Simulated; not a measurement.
In r²SCAN+D4 (plane waves, PAW), AlN in the rock salt structure (Fm-3m) relaxes to a = 4.026 Å. Al has 6 nearest neighbours from 2.01 Å (octahedral); N has 6 nearest neighbours from 2.01 Å (octahedral). Its formation energy from the elements is -1.52 eV/atom, with no fitted shifts.

It is gapped at this level: 5.61 eV (indirect). The valence maximum lies at Γ and the conduction minimum at X (3 equivalent valleys). The screened hybrid HSE06 puts the gap at 6.18 eV. The electron mass is 0.34, 0.34, 0.57 mₑ (principal values).

An equation-of-state fit gives a bulk modulus of 281 GPa. The relaxed-ion elastic constants in GPa are C11 = 482, C12 = 181, C44 = 343. The elastic constants imply a Debye temperature near 1250 K. Bader charges are Al +2.54, N -2.54 e.

This is a known high-pressure phase of the composition, computed here at zero pressure and temperature. The cell was relaxed with r²SCAN+D4 under the symmetry of its start; its stability against distortions is not shown here. The volume moved by -38 % from the start of the relaxation. The references are the lowest solids computed at this level, not always the standard phases (solids in place of the gases).

Potentials: the later of the program's two PAW sets.
